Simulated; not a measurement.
Hf2NO2:
```xyz
5
Lattice="3.1219 0.0000 0.0000 -1.5609 2.7036 0.0000 0.0000 0.0000 36.0000" Properties=species:S:1:pos:R:3 pbc="T T F"
O      0.0000     0.0000    15.5019
Hf     1.5609     0.9012    16.5772
N      0.0000     0.0000    18.0000
Hf     0.0000     1.8024    19.4228
O      0.0000     0.0000    20.4981
```
The run is spin-polarised and ferromagnetic, with 0.59 μB per cell, mostly on the two Hf atoms (about 0.25 μB each, parallel).
The layer is periodic in x and y and isolated along z.

Relaxed with r²SCAN+D4.

### Question
All from DFT-r²SCAN+D4 with PAW potentials, unless another level is named. Give the electronic character.

### Answer
metallic.

### Question
Predict the work function.

### Answer
6.05 eV.

Space group P-3m1 (M2XT2 MXene (hcp sites)-type). The layer was typed in or built on a layer type; whether it exists free-standing was not checked. The r²SCAN+D4 relaxation kept the symmetry of its start; its stability against distortions is not shown here. Spin order of the final state: ferromagnetic, the only order run, not a proven ground state. Other orbital occupations within this spin state were not tried. No Hubbard U is applied. Scalar-relativistic: spin–orbit coupling is off unless named, which matters more the heavier the elements.

Potentials: the later of the program's two PAW sets.
